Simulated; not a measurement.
Bi:
```xyz
4
Lattice="6.7449 0.0000 0.0000 0.0000 6.7449 0.0000 0.0000 0.0000 30.0000" Properties=species:S:1:pos:R:3 pbc="T T F"
Bi     4.8760     3.3724    16.0453
Bi     1.8689     3.3724    16.0453
Bi     3.3724     4.8760    13.9547
Bi     3.3724     1.8689    13.9547
```
Free-standing layer in the xy plane with vacuum along z and no interaction between images.

Relaxed with r²SCAN+D4.

Q: All from r²SCAN+D4 (plane waves, PAW), unless another level is named. Give the valence-band maximum.

A: at M.

Q: Next, the ionisation potential (Kohn–Sham)?

A: 4.63 eV.

Q: Next, the electron affinity (Kohn–Sham)?

A: 3.05 eV.

Q: Predict the conduction-band minimum.

A: at X.

Space group P-4m2. The layer was typed in or built on a layer type; whether it exists free-standing was not checked. The cell was relaxed with r²SCAN+D4 under the symmetry of its start; its stability against distortions is not shown here. Spin–orbit coupling is left out wherever it is not named.

Potentials: the later of the program's two PAW sets.

Edges and masses are those of Kohn–Sham bands, whose gap is no quasiparticle gap.
